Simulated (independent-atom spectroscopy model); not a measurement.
**Mn₃ZnN: X-ray fluorescence**

Material: Mn₃ZnN, density 6.826 g/cm³ (from a cell in the Crystallography Open Database). Simulated primary fluorescence of a thick homogeneous sample (Sherman equation, xraylib cascade cross sections); no secondary enhancement or detector response. Only a fixed set of main lines is modelled (Kα, Kβ; from Sc Lℓ, Lη, Lα, Lβ1-4,6,15, Lγ1-3; from Gd Mα and Mβ, which are rough), and Siegbahn partners within 80 eV are merged at their weighted mean. Lines under 1 keV or 0.3 % are left out.

Conditions: 30 keV photons, incidence 60°, take-off 40° from the surface.

```
energy (keV)  assignment  relative intensity  depth (μm)
       5.895    Mn Kα1,2               100.0         9.9
       6.490    Mn Kβ1,3                17.1          13
       8.631    Zn Kα1,2                56.9         5.5
       9.572    Zn Kβ1,3                10.2         7.2
```

The depth is the 1/e sampling depth of each line in this geometry.

Problem. How do the shares of the listed intensity compare with the atomic fractions?

Solution. Mn: 63.6 % of the intensity, 60.0 % of the atoms; Zn: 36.4 % of the intensity, 20.0 % of the atoms. Excitation, fluorescence yield and absorption in the matrix differ from line to line. No peak is listed for N (not excited, outside the range or under the cut).
